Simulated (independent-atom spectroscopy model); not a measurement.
**Ion backscattering of Zr₄Sc₅N₁₀**

Material: Zr₄Sc₅N₁₀, density 5.223 g/cm³ (from a DFT-relaxed cell). Simulated ion backscattering from a thin film (Rutherford cross sections with L'Ecuyer screening, mean atomic weights, no energy loss or resonances); ideal resolution, and atoms about as light as the ion give no peak.

Conditions: 2 MeV ⁴He ions, scattering angle 120°.

| energy (keV) | assignment | relative intensity | kinematic factor | cross section (b/sr) |
| --- | --- | --- | --- | --- |
| 825 | N | 7.0 | 0.4127 | 0.102 |
| 1530 | Sc | 34.4 | 0.7650 | 1.00 |
| 1753 | Zr | 100.0 | 0.8766 | 3.65 |
